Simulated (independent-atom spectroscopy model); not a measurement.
## Angle-resolved photoemission from 1.6 nm GaAs on Si

Simulated: angle-resolved photoelectron peak ratio of a uniform film on a substrate, with effective attenuation lengths from TPP-2M inelastic mean free paths (nominal band gaps) corrected for elastic scattering by the single-scattering albedo, Dirac-Hartree-Slater cross sections, magic-angle geometry in the dipole approximation. Angles are from the surface normal. Film GaAs (5.12 g/cm³) on Si (2.33 g/cm³), photon energy 9251.7 eV, peaks As 2s (film) and Si 1s (substrate).

Attenuation lengths: 11.2 nm for the film peak in the film, 10.8 nm for the substrate peak in the film and 12.1 nm in the substrate.

The ratio is R = R∞·[1 − exp(−d/(L_f cos θ))]/exp(−d/(L_s cos θ)), with L_f and L_s the first two lengths and R∞ = 0.5710 the ratio of the bulk signals, which holds the third.

| emission angle (°) | film/substrate ratio |
| --- | --- |
| 0 | 0.0884 |
| 10 | 0.0899 |
| 20 | 0.0946 |
| 30 | 0.103 |
| 40 | 0.118 |
| 45 | 0.129 |
| 50 | 0.144 |
| 55 | 0.164 |
